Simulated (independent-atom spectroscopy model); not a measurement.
Line intensities are computed for a thin foil, without absorption or detector efficiency. Only a fixed set of main lines is modelled (Kα, Kβ; from Sc Lℓ, Lη, Lα, Lβ1-4,6,15, Lγ1-3; from Gd Mα and Mβ, which are rough), and Siegbahn partners within 80 eV are merged at their weighted mean. Lines under 0.5 % are left out. Conditions: 120 keV beam, spectrum up to 10 keV.

Q: Every element of the compound shows at least one peak. Which elements are present, and in what ratio?

```
energy (keV)  relative intensity
       0.525               100.0
       0.884                 2.3
       0.907                0.81
       1.012                40.5
       1.035                15.8
       1.107                 2.1
       1.582                 1.7
       1.649                0.63
       1.806                42.5
       1.872                18.2
       1.943                 2.5
       2.010                24.3
       2.136                 1.1
       3.768                12.0
       4.029                 5.4
       4.101                 2.2
       4.302                 1.6
       4.572                0.74
       8.631                34.2
       9.572                 4.7
```

In this model the signal per atom, relative to the largest, is 0.504 for the peak at 0.525, 0.953 for the peak at 1.012, 1.00 for the peak at 1.806, 0.856 for the peak at 2.010, 0.849 for the peak at 3.768.

A: Sr₃Zn₃TeP₂O₁₄. Assignments: 0.525 O Kα1,2, 0.884 Zn Lℓ, 0.907 Zn Lη, 1.012 Zn Lα1,2, 1.035 Zn Lβ1, 1.107 Zn Lβ3,4, 1.582 Sr Lℓ, 1.649 Sr Lη, 1.806 Sr Lα1,2, 1.872 Sr Lβ1, 1.943 Sr Lβ3,4, 2.010 P Kα1,2, 2.136 P Kβ1,3, 3.768 Te Lα1,2, 4.029 Te Lβ1, 4.101 Te Lβ3,4, 4.302 Te Lβ2,15, 4.572 Te Lγ1, 8.631 Zn Kα1,2, 9.572 Zn Kβ1,3. Intensity over signal per atom gives O 100.0/0.504 ≈ 200, Zn 40.5/0.953 ≈ 43, Sr 42.5/1.00 ≈ 43, P 24.3/0.856 ≈ 28, Te 12.0/0.849 ≈ 14, in the ratio 14 : 3 : 3 : 2 : 1.
